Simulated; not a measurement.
Data:

CdS:
```xyz
2
Lattice="-1.9296 1.9296 2.7233 1.9296 -1.9296 2.7233 1.9296 1.9296 -2.7233" Properties=species:S:1:pos:R:3 pbc="T T T"
Cd     0.0000     0.0000     0.0000
S      0.0000     0.0000     2.7233
```

This is the HSE06-relaxed structure. Tensor components refer to the Cartesian frame of this cell.

### Question
All from HSE06 (plane waves, PAW), unless another level is named. Predict the gap with spin–orbit coupling.

### Answer
1.22 eV (at the special points and the edges found without it).

### Question
Give the valence-band maximum.

### Answer
off the standard path, at k = (0.000, 0.429, -0.286) in fractions of the reciprocal vectors, without spin–orbit coupling. This is the highest point of a 7×7×7 mesh, so the true maximum may lie nearby. The top is very flat: with spin–orbit coupling, N comes out higher by about 0.01 eV.

### Question
And the conduction-band minimum?

### Answer
at M, with X only about 0.01 eV higher (with spin–orbit coupling). In ideal rock salt the two are equivalent, so the small tetragonal distortion decides between them.

Space group I4/mmm (nearly rock salt). The workflow started from a Materials Project entry (that database holds measured and hypothetical structures alike); the Crystallography Open Database copy checked does not list it. It is not the phase usual at ambient conditions (space group No. 186, 216). The cell lies within 0.08 Å of space group Fm-3m (rock salt), so the lower symmetry may be a remainder of the relaxation. Symmetry was held in the HSE06 relaxation; its stability against distortions is not shown here. The hybrid was solved on a coarse mesh, the path and, where they were found, the r²SCAN edge points; its band edges are the extreme levels among these. Spin–orbit coupling is left out wherever it is not named.

Potentials: the later of the program's two PAW sets.
